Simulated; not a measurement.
GaN (rock salt, Fm-3m) at seven volumes, the unnamed program at the HSE06 level (PAW), scaled uniformly. One row is withheld.

```tsv
V (Å³/atom)	P (GPa)
8.488	29.07
8.768	17.77
9.048	?
9.328	0.00
9.607	-6.94
9.887	-12.83
10.167	-17.83
```

Q: Fit the shown pressures and predict the withheld one.

A: P = (3/2)B₀(x^(7/2) − x^(5/2))[1 + (3/4)(B′ − 4)(x − 1)] with x = (V₀/V)^(2/3). Least squares on the six rows gives V₀ = 9.328 Å³/atom, B₀ = 250 GPa, B′ = 4.41. At V = 9.048, x = 1.0205 and P = 8.15 GPa. The run itself gave 8.17 GPa.

This is a known high-pressure phase of the composition, relaxed here at zero pressure and then scaled in volume, all without thermal motion. Symmetry was held in the HSE06 relaxation; whether a distortion lowers the energy is not shown.

Potentials: the earlier of the program's two PAW sets. The files were generated under PBE; for other functionals the program regenerates the frozen cores, and for LDA and PBEsol the local potential too.
